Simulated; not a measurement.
Na2Te (anti-fluorite, Fm-3m) at seven volumes, r²SCAN (plane waves, PAW), scaled uniformly. One row is withheld.

| V (Å³/atom) | P (GPa) | gap on the k-mesh (eV) |
|---|---|---|
| 29.243 | ? | ? |
| 30.207 | 1.46 | 2.85 |
| 31.171 | 0.67 | 2.76 |
| 32.135 | 0.00 | 2.67 |
| 33.099 | -0.57 | 2.58 |
| 34.063 | -1.06 | 2.51 |
| 35.027 | -1.48 | 2.43 |

**Question.** Fit the shown pressures and predict the withheld one.

**Answer.** Third-order Birch–Murnaghan: P = (3/2)B₀(x^(7/2) − x^(5/2))[1 + (3/4)(B′ − 4)(x − 1)] with x = (V₀/V)^(2/3). Least squares on the six rows gives V₀ = 32.136 Å³/atom, B₀ = 20.64 GPa, B′ = 4.28. At V = 29.243, x = 1.0649 and P = 2.38 GPa. The run itself gave 2.39 GPa.

**Question.** Do the same for the gap.

**Answer.** A parabola in y = ln(V/V₀) gives E_g = 2.67 + (-2.9)y + (1)y² eV; at y = -0.0943 that is 2.95 eV. The run gave 2.95 eV.

The first step of the workflow began from a Materials Project structure, measured or hypothetical; the Crystallography Open Database files this formula in space group No. 225, but the cells were not matched. Its standing as an ambient phase is unchecked. The cell was relaxed with r²SCAN under the symmetry of its start; its stability against distortions is not shown here. Scalar-relativistic: spin–orbit coupling is off unless named, which matters more the heavier the elements.

Potentials: the later of the program's two PAW sets.
